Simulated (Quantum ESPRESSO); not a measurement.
## Electric field gradients in SiO₂

```yaml
crystal:
  lattice:
    - [5.01300, 0.00000, 0.00000]
    - [-2.50650, 4.34139, 0.00000]
    - [0.00000, 0.00000, 5.47000]
  atoms:
    - { symbol: Si, position: [0.50000, 0.50000, 0.33333] }
    - { symbol: Si, position: [0.00000, 0.50000, 0.66667] }
    - { symbol: Si, position: [0.50000, 0.00000, 0.00000] }
    - { symbol: O, position: [0.20447, 0.79553, 0.83333] }
    - { symbol: O, position: [0.40894, 0.20447, 0.16667] }
    - { symbol: O, position: [0.20447, 0.40894, 0.50000] }
    - { symbol: O, position: [0.79553, 0.20447, 0.83333] }
    - { symbol: O, position: [0.59106, 0.79553, 0.16667] }
    - { symbol: O, position: [0.79553, 0.59106, 0.50000] }
```
The cell was made here from an entry of the Crystallography Open Database (unchecked): atoms relaxed with PBE in the measured cell (PBE without dispersion, pw.x of a modified build of Quantum ESPRESSO, symmetry kept).  Stability against distortions was not tested.

Computed: field gradients by the PAW reconstruction of the field gradient on a scalar-relativistic PBE ground state (Quantum ESPRESSO, JTH datasets), 22.5 Ha, k-mesh 5×5×4 through Γ.

| site | site symmetry | Vzz (10²¹ V/m²) | η_Q | ∣C_Q∣ (MHz) |
|---|---|---|---|---|
| Si (atoms 1, 2, 3) | 222 | 0.35 | 0.97 | – |
| O (atoms 4, 5, 6, 7, 8, 9) | 2 | 8.78 | 0.08 | 5.43 (¹⁷O) |

Quadrupole moments taken as inputs (sizes, barn, from the tables of PySCF and pymatgen): ¹⁷O 0.0256.

Principal values are ordered |Vxx| ≤ |Vyy| ≤ |Vzz|, η = (Vxx − Vyy)/Vzz, and C_Q = eQVzz/h is given by its size. Cores are frozen. Against all-electron runs on small test molecules, this scheme's |Vzz| missed by −6 % on Si, −2 to +6 % on O. Where η passes 0.9 the sign of Vzz means little. Static lattice: thermal averaging is not included.
